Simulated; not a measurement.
Space group Fd-3m, origin choice 1 (No. 227); a = 5.8821 Å, b = 5.8821 Å, c = 5.8821 Å, α = 90.00°, β = 90.00°, γ = 90.00°

| atom | site | symmetry | x | y | z |
|---|---|---|---|---|---|
| Li | 8a | -43m | 0.0000 | 0.0000 | 0.0000 |

Task: Do the factor-group analysis of the Γ-point phonons.

Result: Point group m-3m, 2 atoms in the primitive cell, 6 modes. Γ = T2g + T1u. Acoustic: T1u. IR active: none. Raman active: T2g. Silent: none. (Labels as in phonopy's character tables, standard setting.)

Relaxed structure: PBEsol, not spin-polarised, no dispersion term. This is a model phase: the elements were set into a structure type, and it need not exist. (spglib and pymatgen; tolerance 0.01 Å.)
